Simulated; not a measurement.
AlAs:
```
AlAs
1.0
    3.97090     0.00000     0.00000
   -1.98545     3.43890     0.00000
    0.00000     0.00000     6.52933
Al As
2 2
Direct
  0.33333   0.66667   0.00080
  0.66667   0.33333   0.50080
  0.33333   0.66667   0.37520
  0.66667   0.33333   0.87520
```

x, y and z are the axes in which the lattice vectors are written.

Problem. Give the high-frequency dielectric tensor and the Born effective charge tensors of the independent atoms from DFPT, DFT-LDA with PAW potentials.

Solution. 
ε∞:
```
9.31  0.00  0.00
0.00  9.31  0.00
0.00  0.00  9.74
```
Z* of atom 1 (Al), rows: field, columns: displacement, in e:
```
2.08  0.00  0.00
0.00  2.08  0.00
0.00  0.00  2.26
```
Z* of atom 3 (As), rows: field, columns: displacement, in e:
```
-2.08   0.00   0.00
 0.00  -2.08   0.00
 0.00   0.00  -2.26
```

Space group P6_3mc (wurtzite). The workflow started from a Materials Project entry (that database holds measured and hypothetical structures alike); the Crystallography Open Database copy checked does not list it. It is not the phase usual at ambient conditions (space group No. 216). The cell was relaxed with LDA under the symmetry of its start; of distortions, only those at the zone centre were tested. Scalar-relativistic: spin–orbit coupling is off unless named, which matters more the heavier the elements.

Potentials: the later of the program's two PAW sets.
